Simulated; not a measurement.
SnC (wurtzite), relaxed with PBE (plane waves, PAW): a = b = 3.592 Å, c = 5.880 Å, α = β = 90.00°, γ = 120.00°.

| Item | Value |
|---|---|
| gap (eV) | 0.80 |
| ΔH_f (eV/atom) | 0.82 |
| B₀ by P(V) fit (GPa) | 123 |
| electron conductivity mass (mₑ) | 0.080 |

Q: The same phase is relaxed and computed with PBEsol in the same code. What are the cell and these values now?

A: a = 3.5533 Å, b = 3.5533 Å, c = 5.8179 Å, α = 90.00°, β = 90.00°, γ = 120.00°.

- gap (eV): 0.96
- ΔH_f (eV/atom): 0.78
- B₀ by P(V) fit (GPa): 135
- electron conductivity mass (mₑ): 0.097

Typed or built starts, not in the databases checked: SnC, wurtzite. All cells were relaxed under the symmetry of their starts (and spin orders); stability against distortions was not tested throughout. Scalar-relativistic: spin–orbit coupling is off unless named, which matters more the heavier the elements.

Potentials: the earlier of the program's two PAW sets. The files were generated under PBE; for other functionals the program regenerates the frozen cores, and for LDA and PBEsol the local potential too.

The program is a plane-wave DFT code.

Formation energies count from the lowest solids of the elements computed at the same level, not from gases.
